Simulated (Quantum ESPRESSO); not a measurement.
Field gradients of HfO2 from the PAW reconstruction of the field gradient on a scalar-relativistic PBE ground state (a modified build of Quantum ESPRESSO, JTH datasets), 22.5 Ha, k-mesh 5×5×7 through Γ:

```
CELL_PARAMETERS angstrom
      4.76539     0.00000     0.00000
      0.00000     4.76539     0.00000
      0.00000     0.00000     3.26953
ATOMIC_POSITIONS crystal
  Hf 0.00000 0.00000 0.00000
  Hf 0.50000 0.50000 0.50000
  O  0.19391 0.80609 0.50000
  O  0.80609 0.19391 0.50000
  O  0.69391 0.69391 0.00000
  O  0.30609 0.30609 0.00000
```
The cell was made here from a computed Materials Project entry: strained by +2 % along the unique axis and by -1 % across it, atoms relaxed (PBE without dispersion, pw.x of Quantum ESPRESSO, symmetry kept). The parent is HfO2 in P4₂/mnm; whether this form has been observed was not checked. Stability against distortions was not tested. The run has no spin polarisation.

Vzz is the sum of three terms, each taken along its main axis: the smooth valence density, the ions (nucleus and frozen core) with the augmentation charges of all other spheres, and the all-electron minus smooth density in the atom's own sphere. The split hangs on the datasets.  Cores are frozen. Against all-electron runs on small test molecules, this scheme's |Vzz| missed by −2 to +6 % on O. Hf had no test against all-electron runs. Spin–orbit coupling is left out, a limit on Hf.

```tsv
site	smooth valence density	ions and other spheres	own sphere	Vzz (a.u.)
Hf (atoms 1, 2)	0.119	-0.111	(withheld)	(withheld)
O (atoms 3, 4, 5, 6)	0.275	-0.321	(withheld)	(withheld)
```

Task: What belongs in the gaps?

Result: 
- Hf (atoms 1, 2), own sphere: 2.142
- Hf (atoms 1, 2), Vzz (a.u.): 2.151
- O (atoms 3, 4, 5, 6), own sphere: -0.103
- O (atoms 3, 4, 5, 6), Vzz (a.u.): -0.149
